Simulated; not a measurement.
A starting guess for AlRu:

```
CELL_PARAMETERS angstrom
      0.00000     2.42471     2.42471
      2.42471     0.00000     2.42471
      2.42471     2.42471     0.00000
ATOMIC_POSITIONS crystal
  Ru 0.00000 0.00000 0.00000
  Al 0.50000 0.50000 0.50000
```

### Question
What pressure does the unnamed program at the PBE level (PAW) find here?

### Answer
13.9 GPa.

### Question
Cell and atoms are relaxed under the start's symmetry. What changes?

### Answer
The volume grows by 8.4 % and the energy changes by -49 meV/atom; space group Fm-3m. Structure at the end of this first relaxation, on a 12×12×12 k-mesh:
```
CELL_PARAMETERS angstrom
      0.00000     2.49098     2.49098
      2.49098     0.00000     2.49098
      2.49098     2.49098     0.00000
ATOMIC_POSITIONS crystal
  Ru 0.00000 0.00000 0.00000
  Al 0.50000 0.50000 0.50000
```

The start of the workflow was typed in or built on a structure type; neither database checked (COD, Materials Project) lists it. COD files the formula under space group No. 221, so this rock-salt cell is a hypothetical model, not the known compound. Symmetry was held in the PBE relaxation; its stability against distortions is not shown here. The run is not spin-polarised. Its formation energy is positive at this level, so the cell is unstable against the elements and is not the stable phase.

Potentials: the later of the program's two PAW sets.
